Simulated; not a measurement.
MgF2 (rutile), relaxed and computed with several functionals (plane waves, PAW). Much of their spread follows the volume that each gives.

| functional | V (Å³/atom) | B₀ by P(V) fit (GPa) |
|---|---|---|
| r²SCAN | 10.85 | 104 |
| LDA | 10.42 | ? |
| PBE | 11.38 | 90.4 |
| HSE06 | 10.96 | 99.6 |
| PBEsol | 10.99 | 97.2 |

Fit a straight line to ln B₀ against ln V and predict the withheld value.

Least squares on the 4 shown rows: ln B₀ = -2.75 × ln V + (11.187), with a scatter of 1.2 %. For LDA this gives 115. The run itself gave 112, a miss of 2.7 % of that.

All cells were relaxed under the symmetry of their starts (and spin orders); stability against distortions was not tested throughout.

Potentials: the later of the program's two PAW sets.

The program is a plane-wave DFT code.
